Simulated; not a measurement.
Given:

Ge3N4:
```yaml
crystal:
  lattice:
    - [8.04336, 0.00000, 0.00000]
    - [-4.02168, 6.96575, 0.00000]
    - [0.00000, 0.00000, 3.08024]
  atoms:
    - { symbol: Ge, position: [0.82872, 0.23500, 0.75000] }
    - { symbol: Ge, position: [0.17128, 0.76500, 0.25000] }
    - { symbol: Ge, position: [0.59371, 0.82872, 0.25000] }
    - { symbol: Ge, position: [0.40629, 0.17128, 0.75000] }
    - { symbol: Ge, position: [0.76500, 0.59371, 0.75000] }
    - { symbol: Ge, position: [0.23500, 0.40629, 0.25000] }
    - { symbol: N, position: [0.66667, 0.33333, 0.75000] }
    - { symbol: N, position: [0.33333, 0.66667, 0.25000] }
    - { symbol: N, position: [0.66940, 0.97225, 0.75000] }
    - { symbol: N, position: [0.33060, 0.02775, 0.25000] }
    - { symbol: N, position: [0.69716, 0.66940, 0.25000] }
    - { symbol: N, position: [0.30284, 0.33060, 0.75000] }
    - { symbol: N, position: [0.02775, 0.69716, 0.75000] }
    - { symbol: N, position: [0.97225, 0.30284, 0.25000] }
```

This is the r²SCAN-relaxed structure.

Task: All from plane-wave PAW r²SCAN, unless another level is named. Estimate the formation energy from the elements (no fitted shifts).

Result: -15 kJ/mol of atoms.

Task: Next, the gap with spin–orbit coupling?

Result: 2.67 eV.

Task: Predict the electron effective mass.

Result: 0.23, 0.27, 0.27 mₑ (principal values).

Task: And the valence-band maximum?

Result: at Γ.

Space group P6_3/m. The cell was relaxed with r²SCAN under the symmetry of its start; phonons on a q-mesh show no instability. The references are the lowest solids computed at this level, not always the standard phases (solids in place of the gases). Spin–orbit coupling is left out wherever it is not named.

Potentials: the later of the program's two PAW sets.
